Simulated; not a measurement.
A starting guess for Al$_{2}$W:

```
CELL_PARAMETERS angstrom
      0.00000     4.12910     4.54490
      2.43460     0.00000     4.54490
      2.43460     4.12910     0.00000
ATOMIC_POSITIONS crystal
  Al 0.07906 0.42094 0.07906
  Al 0.42094 0.07906 0.42094
  Al 0.17094 0.82906 0.17094
  Al 0.82906 0.17094 0.82906
  W  0.75000 0.75000 0.75000
  W  0.50000 0.50000 0.50000
```

Problem. What pressure and largest force component does PBE in a plane-wave PAW code find here?

Solution. 2.2 GPa and 0.38 eV/Å.

Problem. Cell and atoms are relaxed under the start's symmetry. What changes?

Solution. The volume grows by 1.4 % and the energy changes by -14 meV/atom; space group Fddd. Structure at the end of this first relaxation, on a 9×9×9 k-mesh:
```
CELL_PARAMETERS angstrom
      0.00000     4.17362     4.47459
      2.47971     0.00000     4.47459
      2.47971     4.17362     0.00000
ATOMIC_POSITIONS crystal
  Al 0.08309 0.41691 0.08309
  Al 0.41691 0.08309 0.41691
  Al 0.16691 0.83309 0.16691
  Al 0.83309 0.16691 0.83309
  W  0.75000 0.75000 0.75000
  W  0.50000 0.50000 0.50000
```

The start of the workflow was typed in or built on a structure type; neither database checked (COD, Materials Project) lists it. Its standing as an ambient phase is unchecked. Symmetry was held in the PBE relaxation; whether a distortion lowers the energy is not shown. No spin polarisation was allowed. Scalar-relativistic: spin–orbit coupling is off unless named, which matters more the heavier the elements.

Potentials: the earlier of the program's two PAW sets.
